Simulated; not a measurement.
Consider the following.

BiTe:
```xyz
2
Lattice="0.0000 3.2504 3.2504 3.2504 0.0000 3.2504 3.2504 3.2504 0.0000" Properties=species:S:1:pos:R:3 pbc="T T T"
Bi     0.0000     0.0000     0.0000
Te     3.2504     3.2504     3.2504
```

This is the PBE-relaxed structure.

Task: All from DFT-PBE with PAW potentials, unless another level is named. Predict the electronic character.

Result: metallic (no gap).

Task: And the density of states at the Fermi level?

Result: 0.82 states/eV per atom (mean over ±0.08 eV).

Task: And the formation energy from the elements (no fitted shifts)?

Result: -0.071 eV/atom.

Task: What about the gap with spin–orbit coupling?

Result: none (metallic).

Space group Fm-3m (rock salt). The workflow started from a Materials Project entry (that database holds measured and hypothetical structures alike); the Crystallography Open Database files this formula in space group No. 225, but the cells were not matched. Its standing as an ambient phase is unchecked. Symmetry was held in the PBE relaxation; whether a distortion lowers the energy is not shown. With an odd number of electrons in the cell and no spin polarisation, the count alone makes it a metal. The references are the lowest solids computed at this level, not always the standard phases. Spin–orbit coupling is left out wherever it is not named.

Potentials: the earlier of the program's two PAW sets.
